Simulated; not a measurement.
CdS (zinc blende, F-43m) at seven volumes, HSE06 in a plane-wave PAW code, scaled uniformly. One row is withheld.

```json
[
 {"V (Å³/atom)": "23.197", "P (GPa)": "6.91", "gap on the k-mesh (eV)": "2.32"},
 {"V (Å³/atom)": "23.962", "P (GPa)": "4.22", "gap on the k-mesh (eV)": "2.25"},
 {"V (Å³/atom)": "24.726", "P (GPa)": "1.93", "gap on the k-mesh (eV)": "2.17"},
 {"V (Å³/atom)": "25.491", "P (GPa)": "-0.01", "gap on the k-mesh (eV)": "2.10"},
 {"V (Å³/atom)": "26.256", "P (GPa)": "?", "gap on the k-mesh (eV)": "?"},
 {"V (Å³/atom)": "27.020", "P (GPa)": "-3.05", "gap on the k-mesh (eV)": "1.95"},
 {"V (Å³/atom)": "27.785", "P (GPa)": "-4.23", "gap on the k-mesh (eV)": "1.87"}
]
```

Fit the shown pressures and predict the withheld one.

P = (3/2)B₀(x^(7/2) − x^(5/2))[1 + (3/4)(B′ − 4)(x − 1)] with x = (V₀/V)^(2/3). Least squares on the six rows gives V₀ = 25.488 Å³/atom, B₀ = 59.4 GPa, B′ = 4.47. At V = 26.256, x = 0.9804 and P = -1.65 GPa. The run itself gave -1.65 GPa.

Do the same for the gap.

A parabola in y = ln(V/V₀) gives E_g = 2.10 + (-2.5)y + (-2)y² eV; at y = 0.0297 that is 2.02 eV. The run gave 2.02 eV.

Symmetry was held in the HSE06 relaxation. Scalar-relativistic: spin–orbit coupling is off unless named, which matters more the heavier the elements.

Potentials: the later of the program's two PAW sets.
